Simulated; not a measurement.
This cell of TlCl (CsCl type) is off equilibrium:

```
TlCl
1.0
    7.80012     0.00000     0.00000
    3.90006     3.90006     0.00000
    3.90006     0.00000     3.90006
Tl Cl
2 2
Direct
  0.00000   0.00000   0.00000
  0.50000   0.00000   0.00000
  0.74573   0.50000   0.50855
  0.25427   0.50000   0.49145
```

Method: PBE (plane waves to 420 eV, PAW, scalar-relativistic). k mesh 9×9×9 (Γ-centred), Fermi-Dirac smearing 0.05 eV. Stress and pressure are positive under compression. Spin-orbit coupling is left out, though Tl is heavy. TlCl was relaxed with its symmetry unable to fall.

Predict the force on every atom, in eV/Å.


```tsv
atom	Fx	Fy	Fz
Tl1	0.000	0.000	0.000
Tl2	0.000	0.000	0.000
Cl3	0.000	0.000	-0.061
Cl4	0.000	0.000	0.061
```

(A displaced cell: forces are minus the slopes of the energy, force constants its curvatures, and phonons follow from these.)
